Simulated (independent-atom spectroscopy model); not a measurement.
Simulated microprobe data: single-scattering Monte Carlo (8000 tracks, Dirac elastic cross sections, Joy-Luo stopping), k-ratios against notional pure-element standards, absorption on the way out, no fluorescence or Coster-Kronig feeding. H to Be give no line.

Q: At 15 keV and take-off angle 52.5° a compound of density 11 g/cm³ gives the k-ratios Co Kα 0.167, Pd Lα 0.829. It holds only these elements. What is its simplest formula?

A: The composition follows by iterating the matrix correction: CoPd₃, with mass fractions Co 15.6 %, Pd 84.4 %. The matrix corrections, mass fraction over k-ratio, are Co 0.93, Pd 1.02; the escaping fractions of the generated X-rays are Co 0.96, Pd 0.89.

Run: 0.58 s of CPU time on 1 thread of Intel(R) Xeon(R) Processor @ 2.60GHz (shared host), peak memory 0.87 GiB. The time includes the standards where they had not yet been cached.
